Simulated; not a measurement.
The cell whose phonons are given is a generated cell of Bi2Se3: the first start was made by placing the elements on the sites of a structure type, and the end was not matched to a known phase here, so it may be hypothetical. Known forms of Bi2Se3 include space group No. 166.

Phonons of a relaxed structure of Bi₂Se₃ by density-functional perturbation theory (low response-accuracy setting, no LO–TO term) at Γ and zone-boundary points with q components 0 or ½ of the primitive reciprocal vectors. The numbers are results of PBE (plane waves to 420 eV, PAW, scalar-relativistic), not measurements. Γ-centred k-mesh 6×6×6, Fermi–Dirac smearing 0.05 eV. The values are rounded to 5 cm⁻¹; in metals and narrow-gap cells they move by 10 % and more with mesh and smearing.

```
Bi2Se3
1.0
    3.70927     2.14155     3.59995
   -3.70927     2.14155     3.59995
    0.00000    -4.28310     3.59995
Se Bi
3 2
Cartesian
 -2.16258   0.00000   5.39993
  1.08129  -1.87285   5.39993
  1.08129   1.87285   5.39993
  0.00000   0.00000   3.52838
  0.00000   0.00000   7.27147
```

Space group R32 (No. 155).

| q | wavenumbers (cm⁻¹; i marks imaginary) |
|---|---|
| Γ | 50i, 0 (×3), 55 (×3), 85, 95 (×2), 110 (×2), 135 (×2), 145 |
| L (½, 0, 0) | 20i, 20, 25, 50, 55, 70 (×2), 80, 95, 100, 110, 130, 135, 160 (×2) |
| F (½, ½, 0) | 5i, 30, 40, 55, 65 (×2), 85, 90, 95, 100, 125, 130, 155, 160, 170 |
| T (½, ½, ½) | 20, 45 (×2), 65 (×3), 85 (×2), 105, 125 (×2), 150 (×2), 165, 175 |

Question: What do these wavenumbers say about the structure?

Answer: It is dynamically unstable: imaginary modes at Γ (50i cm⁻¹), L (½, 0, 0) (20i cm⁻¹). The 5i cm⁻¹ at F (½, ½, 0) is too small to count as an instability at this accuracy.

Question: The atoms are displaced along the most unstable mode at Γ (largest move 0.15 Å) and cell and atoms are relaxed. What results?

Answer: The pattern moves Se by 1.00, Bi by 0.32 (largest amplitude of each element, relative to the largest of all) and lowers the symmetry to R3 (No. 146) in a cell of 5 atoms. On relaxation it does not go back: it reaches R3 (No. 146), 0.027 eV/atom below the parent; volume +7.9 %; gap 0.71 → 1.36 eV (no spin-orbit coupling). The new group is polar.

```cif
data_Bi6Se9
_chemical_formula_sum 'Se9 Bi6'
_space_group_name_H-M_alt 'R3 :H'
_space_group_IT_number 146
_space_group_name_Hall 'R 3'
_cell_length_a 7.40513
_cell_length_b 7.40513
_cell_length_c 11.69280
_cell_angle_alpha 90.000
_cell_angle_beta 90.000
_cell_angle_gamma 120.000
loop_
_atom_site_label
_atom_site_type_symbol
_atom_site_symmetry_multiplicity
_atom_site_Wyckoff_symbol
_atom_site_fract_x
_atom_site_fract_y
_atom_site_fract_z
_atom_site_occupancy
Se1 Se 9 b 0.28018 0.34666 0.18329 1
Bi1 Bi 3 a 0.00000 0.00000 0.30944 1
Bi2 Bi 3 a 0.00000 0.00000 0.65512 1
```
(The calculation used a cell of 5 atoms; values per cell refer to that cell.)

No spin polarisation in the result.
